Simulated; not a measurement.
MgF$_{2}$ (rutile type, with a slight orthorhombic distortion to Pnnm left in most of the relaxed cells) at seven volumes, PBE (plane waves, PAW), shape and atoms relaxed at each. One row is withheld.

```tsv
V (Å³/atom)	P (GPa)	gap on the k-mesh (eV)
10.354	10.61	7.48
10.696	6.48	7.25
11.037	2.98	7.03
11.378	0.00	6.83
11.720	?	?
12.061	-4.61	6.47
12.402	-6.36	6.31
```

Q: Fit the shown pressures and predict the withheld one.

A: P = (3/2)B₀(x^(7/2) − x^(5/2))[1 + (3/4)(B′ − 4)(x − 1)] with x = (V₀/V)^(2/3). Least squares on the six rows gives V₀ = 11.380 Å³/atom, B₀ = 90.3 GPa, B′ = 4.61. At V = 11.720, x = 0.9806 and P = -2.48 GPa. The run itself gave -2.51 GPa.

Q: Do the same for the gap.

A: A parabola in y = ln(V/V₀) gives E_g = 6.83 + (-6.5)y + (5)y² eV; at y = 0.0294 that is 6.64 eV. The run gave 6.65 eV.

Potentials: the later of the program's two PAW sets.
